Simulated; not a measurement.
Given:

BN:
```cif
data_BN
_chemical_formula_sum 'B1 N1'
_space_group_name_H-M_alt 'P 1'
_space_group_IT_number 1
_cell_length_a 2.54919
_cell_length_b 2.54919
_cell_length_c 2.54919
_cell_angle_alpha 60.000
_cell_angle_beta 60.000
_cell_angle_gamma 60.000
loop_
_space_group_symop_operation_xyz
  'x, y, z'
loop_
_atom_site_label
_atom_site_type_symbol
_atom_site_fract_x
_atom_site_fract_y
_atom_site_fract_z
_atom_site_occupancy
B1 B 0.00000 0.00000 0.00000 1
N1 N 0.25000 0.25000 0.25000 1
```

This is the PBEsol-relaxed structure.

Q: All from PBEsol (plane waves, PAW), unless another level is named. Predict the largest static χ(2) component.

A: 5.5 pm/V.

Q: And the Born charges (a third of the trace)?

A: B +1.90, N -1.90 e.

Q: And the electronic dielectric constant ε∞ (DFPT)?

A: 4.63.

Space group F-43m (zinc blende). Symmetry was held in the PBEsol relaxation.

Potentials: the earlier of the program's two PAW sets. The files were generated under PBE; for other functionals the program regenerates the frozen cores, and for LDA and PBEsol the local potential too.
